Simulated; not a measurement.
Co₃O₄ in space group Fd-3m (No. 227; Co on 16d, Co on 8a, O on 32e) at seven volumes, r²SCAN in a plane-wave PAW code, atoms relaxed in a fixed, uniformly scaled cell at each. One row is withheld.

```json
[
 {"V (Å³/atom)": "8.451", "P (GPa)": "?", "gap on the k-mesh (eV)": "?"},
 {"V (Å³/atom)": "8.729", "P (GPa)": "16.53", "gap on the k-mesh (eV)": "1.05"},
 {"V (Å³/atom)": "9.008", "P (GPa)": "7.59", "gap on the k-mesh (eV)": "1.07"},
 {"V (Å³/atom)": "9.287", "P (GPa)": "0.00", "gap on the k-mesh (eV)": "1.09"},
 {"V (Å³/atom)": "9.565", "P (GPa)": "-6.43", "gap on the k-mesh (eV)": "1.10"},
 {"V (Å³/atom)": "9.844", "P (GPa)": "-11.89", "gap on the k-mesh (eV)": "1.12"},
 {"V (Å³/atom)": "10.122", "P (GPa)": "-16.51", "gap on the k-mesh (eV)": "1.14"}
]
```

Fit the shown pressures and predict the withheld one.

Third-order Birch–Murnaghan: P = (3/2)B₀(x^(7/2) − x^(5/2))[1 + (3/4)(B′ − 4)(x − 1)] with x = (V₀/V)^(2/3). Least squares on the six rows gives V₀ = 9.287 Å³/atom, B₀ = 232.3 GPa, B′ = 4.47. At V = 8.451, x = 1.0649 and P = 27.07 GPa. The run itself gave 27.07 GPa.

Do the same for the gap.

A parabola in y = ln(V/V₀) gives E_g = 1.09 + (0.6)y + (0)y² eV; at y = -0.0943 that is 1.03 eV. The run gave 1.03 eV.

The first step of the workflow began from a Materials Project structure, measured or hypothetical; the Crystallography Open Database files this formula in space group No. 227, but the cells were not matched. Its standing as an ambient phase is unchecked. The cell was relaxed with r²SCAN under the symmetry of its start, as lowered by the spin order; its stability against distortions is not shown here. The final state is antiferromagnetic, chosen from 2 collinear starts compared on coarse meshes (ties went to the first, and starts can fall back to one state), not a proven ground state. Other orbital occupations within this spin state were not tried. No Hubbard U is applied.

Potentials: the later of the program's two PAW sets.
